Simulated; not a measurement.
BaTiO3 single point

The input, for the program (plane waves, PAW):

```yaml
crystal:
  lattice:
    - [-3.98918262, 0.0, 0.0]
    - [0.0, -2.8406693, 2.84943046]
    - [0.0, 2.8406693, 2.84943046]
  atoms:
    - { symbol: Ba, position: [0.0, 0.0, 0.0] }
    - { symbol: Ti, position: [0.5, 0.5079, 0.5079], spin: 1, spin_axis: [0.0, 0.70602, 0.70819] }
    - { symbol: O, position: [0.0, 0.4921, 0.4921] }
    - { symbol: O, position: [0.5, 0.99371, 0.50251] }
    - { symbol: O, position: [0.5, 0.50251, 0.99371] }
  symmetry: { tolerance: 0.0003 }
kpoints:
  mp_grid: { grid: [6, 5, 5], shift: [0, 0, 0] }
  band_path:
    path:
      - [0.0, 0.0, 0.0]
      - [0.0, 0.5, 0.5]
      - [0.0, 0.49846501, 0.50153499]
      - [0.0, -0.49846501, 0.49846501]
      - [0.0, 0.0, 0.0]
      - [-0.5, 0.0, 0.0]
      - [-0.5, -0.49846501, 0.49846501]
      - [-0.5, 0.49846501, 0.50153499]
      - [-0.5, 0.5, 0.5]
      - [0.0, 0.5, 0.5]
      - [0.0, 0.0, 0.0]
    npoints: 6
magnetization:
  noncollinear: true
  spin_orbit: true
scf:
  occupations: { method: fermi_dirac, width: 0.1 }
  lower_state_search: "off"
  max_iter: 200
hamiltonian:
  pseudopotentials: { kind: paw_fr }
  xc: lda
basis:
  ecutwfc: 420
  fft_grid_basis: typed
output:
  forces: true
  stress: true
  eigenvalues: true
  bader: true
  populations: true
  elf: true
  write_potential: true
  volumetric_format: npy
  dos:
    e_range: [-12, 8]
    de: 0.05
    projected: { site_lists: { Ba: [Ba], O: [O], Ti: [Ti] } }
    method: { smearing: { sigma: 0.1, scheme: gaussian } }
checkpoint:
  read: saved_state
```

The run starts from an earlier solution of this cell. The state carries no moments; the state need not be the lowest.

Output (shortened):

```
Magnetization: |M| = 0.0000 μB,  M = (+0.0000, +0.0000, +0.0000) μB
Absolute magnetization: 0.0000 μB (∫|m|, with the PAW one-centre terms)
  site 0: m = (+0.0000, +0.0000, +0.0000) μB, |m| = 0.0000 μB  (R = 1.16 Å)
  site 1: m = (+0.0000, +0.0000, +0.0000) μB, |m| = 0.0000 μB  (R = 0.81 Å)
  site 2: m = (+0.0000,  0.0000,  0.0000) μB, |m| = 0.0000 μB  (R = 0.82 Å)
  site 3: m = (+0.0000,  0.0000,  0.0000) μB, |m| = 0.0000 μB  (R = 0.81 Å)
  site 4: m = (+0.0000,  0.0000,  0.0000) μB, |m| = 0.0000 μB  (R = 0.81 Å)
Free energy (F): -9909.0372 eV
Harris-Foulkes:  -9909.0372 eV  (|F-HF|=5.46e-12)
Internal energy: -9909.0371 eV  (E = F + TS)
E sigma→0 (E₀):  -9909.0372 eV
Entropy (-TS):    0.0000 eV (-0.009 meV/atom)
Fermi energy:    10.7378 eV
--- Forces (eV/Å), atoms counted from 1 ---
  atom   1  Ba     0.0000     0.0000     0.0944
  atom   2  Ti     0.0000     0.0000     0.2793
  atom   3  O      0.0000     0.0000     0.0979
  atom   4  O      0.0000     0.0739    -0.2358
  atom   5  O      0.0000    -0.0739    -0.2358
--- Stress (GPa, compression-positive) ---
       -9.0507       0.0000       0.0000
        0.0000      -9.6223       0.0000
        0.0000       0.0000     -10.3128
  P = ⅓ Tr σ = -9.6619 GPa (-96.619 kbar)
--- Bader charges: 5 sites ---
  site symbol  charge [e]  shift [e]  m_x [muB]  m_y [muB]  m_z [muB]
     0     Ba      1.5244     0.0000     0.0000     0.0000     0.0000
     1     Ti      2.1726     0.0028     0.0000     0.0000     0.0000
     2      O     -1.2310     0.0009     0.0000     0.0000     0.0000
     3      O     -1.2330     0.0009     0.0000     0.0000     0.0000
     4      O     -1.2330     0.0009     0.0000     0.0000     0.0000
```

Total energies depend on the potentials used, so only differences within one code and one set of settings carry meaning.

Origin: a database entry at a rescaled volume. Caveats: the SCF threshold is loose for a stress.

The run behind this (5 atoms in its input) needed 2.6 min of wall time on 2 threads (processor not recorded). The program was a development build.
